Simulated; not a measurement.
Settings compared: YNi2S2

The command:

```bash
dft run input.yaml --threads 1 --pin off --max-ram 2560MiB --backend cpu --events-out ev --progress --plain --runs-dir out
```

The input file (plane waves):

```yaml
crystal:
  lattice:
    - [0.0, 4.08799, 0.0]
    - [4.08799, 0.0, 0.0]
    - [2.043995, 2.043995, -4.930577]
  atoms:
    - { symbol: S, position: [0.37, 0.37, 0.26] }
    - { symbol: S, position: [0.63, 0.63, 0.74] }
    - { symbol: Ni, position: [0.75, 0.25, 0.5] }
    - { symbol: Ni, position: [0.25, 0.75, 0.5] }
    - { symbol: "Y", position: [0.0, 0.0, 0.0] }
  symmetry: { tolerance: 0.0003 }
kpoints:
  mp_grid: { grid: [5, 5, 5], shift: [0, 0, 0] }
magnetization:
  spin_polarized: false
scf:
  occupations: { method: fermi_dirac }
hamiltonian:
  pseudopotentials: { kind: paw }
  xc: pbe
basis:
  ecutwfc: 420
output:
  forces: true
  stress: true
  eigenvalues: true
  write_density: true
  write_potential: true
  elf: true
  volumetric_format: npy
relax:
  max_steps: 40
  cell: {}
```

Origin of the cell: a known structure type with other elements, at an estimated volume, so it need not be a known compound.

The smearing width isn't typed, so it takes its default of 0.1 eV.

Output of this run (shortened):

```
SCF iter   1: F=—  HF=-17335.700700 eV  Δρ=3.02e-3  dr2=5.89e-3
SCF iter   2: F=—  HF=-17335.701279 eV  Δρ=1.69e-3  dr2=2.13e-3
SCF iter   3: F=—  HF=-17335.701542 eV  Δρ=7.43e-4  dr2=5.91e-4
SCF iter   4: F=—  HF=-17335.701500 eV  Δρ=2.54e-4  dr2=1.18e-4
SCF iter   5: F=—  HF=-17335.701487 eV  Δρ=1.39e-4  dr2=1.83e-5
SCF iter   6: F=—  HF=-17335.701465 eV  Δρ=1.57e-5  dr2=2.00e-7
SCF iter   7: F=-17335.701465 eV  HF=-17335.701465 eV  Δρ=8.10e-6  dr2=5.52e-8
relax step   1: F+E_penalty+E_count = -17335.701465 eV  Δ(F+E_penalty+E_count) = +0.000e0 eV  max|allowed force component| = 1.810e0 eV/Å  Δτ_max = 0.0000 Å  P = -9.140 GPa  Ω = 82.398 Å³  (7 […]
relax step   2: F+E_penalty+E_count = -17336.357944 eV  Δ(F+E_penalty+E_count) = -6.565e-1 eV  max|allowed force component| = 6.598e-1 eV/Å  Δτ_max = 0.0225 Å  P = -4.942 GPa  Ω = 78.367 Å³ […]
relax step   3: F+E_penalty+E_count = -17336.613759 eV  Δ(F+E_penalty+E_count) = -2.558e-1 eV  max|allowed force component| = 1.223e-1 eV/Å  Δτ_max = 0.0128 Å  P = +2.886 GPa  Ω = 73.363 Å³ […]
relax step   4: F+E_penalty+E_count = -17336.650356 eV  Δ(F+E_penalty+E_count) = -3.660e-2 eV  max|allowed force component| = 3.961e-1 eV/Å  Δτ_max = 0.0099 Å  P = -0.274 GPa  Ω = 75.424 Å³ […]
relax step   5: F+E_penalty+E_count = -17336.663518 eV  Δ(F+E_penalty+E_count) = -1.316e-2 eV  max|allowed force component| = 9.531e-2 eV/Å  Δτ_max = 0.0238 Å  P = +0.368 GPa  Ω = 74.672 Å³ […]
relax step   6: F+E_penalty+E_count = -17336.664220 eV  Δ(F+E_penalty+E_count) = -7.024e-4 eV  max|allowed force component| = 5.422e-3 eV/Å  Δτ_max = 0.0053 Å  P = -0.091 GPa  Ω = 74.852 Å³ […]
relax step   7: F+E_penalty+E_count = -17336.664253 eV  Δ(F+E_penalty+E_count) = -3.335e-5 eV  max|allowed force component| = 1.692e-4 eV/Å  Δτ_max = 0.0001 Å  P = -0.002 GPa  Ω = 74.801 Å³ […]
relax step   8: F+E_penalty+E_count = -17336.669876 eV  Δ(F+E_penalty+E_count) = -5.622e-3 eV  max|allowed force component| = 8.164e-4 eV/Å  Δτ_max = 0.0000 Å  P = +0.218 GPa  Ω = 74.801 Å³  stress off target by 6.29e-1 GPa […]
relax step   9: F+E_penalty+E_count = -17336.670622 eV  Δ(F+E_penalty+E_count) = -7.464e-4 eV  max|allowed force component| = 1.103e-3 eV/Å  Δτ_max = 0.0014 Å  P = +0.069 GPa  Ω = 74.900 Å³ […]
relax step  10: F+E_penalty+E_count = -17336.670668 eV  Δ(F+E_penalty+E_count) = -4.606e-5 eV  max|allowed force component| = 1.905e-5 eV/Å  Δτ_max = 0.0005 Å  P = +0.002 GPa  Ω = 74.944 Å³ […]
relax step  11: F+E_penalty+E_count = -17336.670677 eV  Δ(F+E_penalty+E_count) = -9.020e-6 eV  max|allowed force component| = 2.852e-5 eV/Å  Δτ_max = 0.0000 Å  P = +0.003 GPa  Ω = 74.944 Å³  stress off target by 3.66e-3 GPa […]
SCF 11 converged in 9 iterations: F = -17336.670677 eV  dr2 = 1.61e-14
basis re-selected at this cell: Δ(F+E_penalty+E_count) = -9.020e-6 eV, ΔP = +0.001 GPa vs the last step (what re-selecting the basis moved, of the pressure what is left beyond the Pulay corre […]
SCF converged after 9 iterations
Free energy (F): -17336.670677 eV
Harris-Foulkes:  -17336.670677 eV  (|F-HF|=3.64e-12)
Internal energy: -17336.545113 eV  (E = F + TS)
E sigma→0 (E₀):  -17336.607895 eV
Entropy (-TS):   -0.125564 eV (-25.113 meV/atom)
Fermi energy:    14.384803 eV
--- Per-component energies (eV) ---
  E_band       = -709.138636
  E_kinetic    = 1095.793903
  E_local      = -10809.894402  (includes V_loc(G=0)·N_el)
  E_nonlocal   = 1391.020855
  E_hartree    = 4673.576291
  E_xc         = -540.472978
  E_vxc        = -597.510063  (∫ρ·V_xc dr)
  E_paw        = -7297.532917  (= ΣΔE_a)
  E_vpaw       = -1135.702432  (= ΣTr[D̂ρ^β])
  E_aug_tail   = 0.000933  (compensation charges beyond the density's cutoff)
  E_ewald      = -5849.036797
  E_smearing   = -0.125564  (= −TS)
  Σ components = -17336.670677   (vs F -17336.670677, Δ=0.00e0)
--- Forces (eV/Å), atoms counted from 1 ---
  atom   1  S      0.000000     0.000000     0.000029
  atom   2  S     -0.000000     0.000000    -0.000029
  atom   3  Ni    -0.000000     0.000000    -0.000000
  atom   4  Ni     0.000000    -0.000000     0.000000
  atom   5  Y      0.000000     0.000000     0.000000
  max |Σ_I F_I| component: 2.78e-17 eV/Å
--- Stress (GPa, compression-positive) ---
        0.002703       0.000000      -0.000000
        0.000000       0.002703      -0.000000
       -0.000000      -0.000000       0.003655
  P = ⅓ Tr σ = 0.0030 GPa (0.030 kbar)
--- Relaxed structure (9 steps of the walk, 9 accepted, 2 SCFs on fresh bases) ---
  F+E_penalty+E_count = -17336.670677 eV   max|allowed force component| = 2.852e-5 eV/Å   (the final SCF, on the basis selected at the relaxed cell)
  cell:  # Å, volume = 74.9436 Å³
    - [0.0, 3.647825, 0.0]
    - [3.647825, 0.0, 0.0]
    - [1.823912, 1.823912, -5.632051]
  atoms:
    - { symbol: S, position: [0.371168, 0.371168, 0.257665] }
    - { symbol: S, position: [0.628832, 0.628832, 0.742335] }
    - { symbol: Ni, position: [0.750000, 0.250000, 0.500000] }
    - { symbol: Ni, position: [0.250000, 0.75, 0.500000] }
    - { symbol: Y, position: [1.055e-19, 1.055e-19, -2.110e-19] }
```

The same input was run again with these changes:

1. `scf.mixing.algorithm` default → broyden; `scf.mixing.beta` default → 0.5; `scf.mixing.ndim` default → 2; `crystal.symmetry` { tolerance: 0.0003 } → { detect: false }
2. `scf.n_extra_bands` default → 32
3. `scf.initial_density.chi_scale` default → 0.3
4. `magnetization` { spin_polarized: false } → { spin_polarized: true } (starts: ferro); `scf.convergence.dr2_threshold` default → 1.0e-06; typed moments: S1 3, S2 2, Ni3 1, Ni4 1, Y5 2

```tsv
run	end	SCF iterations	volume (Å³/atom)	max force component (eV/Å)	moment (μB)	ΔE(σ→0) (meV/atom)
base	converged	77	14.99	0.000	–	0
1	relaxation steps ran out	732	–	–	–	–
2	converged	75	14.99	0.000	–	0.00
3	converged	83	14.99	0.000	–	0.00
4	converged	102	14.99	0.000	0.00	0.00
```

Energies are compared only where functional, datasets, charge and starting cell are the same.

Caveats of the base run: no spin polarisation, so a magnetic state may lie lower; the k mesh is coarse if the cell is a metal; the relaxation held the start's symmetry, so the end may be a saddle point.

Run 4: a starting moment was lost; no moments, though an odd count or open d shells may carry them; the SCF threshold is loose for forces; typed moments were cut to what the open shells hold.

Time of the base run: 46 s of wall time on 1 CPU thread(s) of a shared host, from the program's own first density.
